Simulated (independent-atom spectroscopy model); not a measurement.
## X-ray reflectivity of Cr / Si

Model calculation of the specular X-ray reflectivity by Parratt recursion with Névot-Croce roughness and Henke factors; no beam divergence or background; θ is the grazing angle of incidence, not 2θ. Photon energy 17479.3 eV; layers from the top.

```tsv
layer	density (g/cm³)	thickness (nm)	roughness of its top (nm)
Cr	6.68	25.6	0.67
Si	2.33	substrate	0.52
```

(θ (°), log₁₀ R): (0.070, -0.01), (0.090, -0.01), (0.110, -0.02), (0.130, -0.03), (0.150, -0.05), (0.170, -0.20), (0.190, -1.11), (0.210, -0.93), (0.230, -2.35), (0.250, -1.44), (0.270, -1.65), (0.290, -2.99), (0.310, -2.05), (0.330, -2.03), (0.350, -2.87), (0.370, -2.86), (0.390, -2.41), (0.410, -2.73), (0.430, -4.13), (0.450, -3.00), (0.470, -2.86), (0.490, -3.41), (0.510, -4.25), (0.530, -3.29), (0.550, -3.31), (0.570, -4.11), (0.590, -4.26), (0.610, -3.62), (0.630, -3.76), (0.650, -4.86), (0.670, -4.42), (0.690, -3.96), (0.710, -4.20), (0.730, -5.74), (0.750, -4.65), (0.770, -4.32), (0.790, -4.64), (0.810, -6.93), (0.830, -4.92), (0.850, -4.68)

The reflectivity stays below one half from 0.19° on. Away from its ends the grid shows 10 minima deeper than 0.02 in log₁₀ R, and log₁₀ R is -4.7 at 0.85°. Above the critical angle this step would barely resolve the fastest fringes.
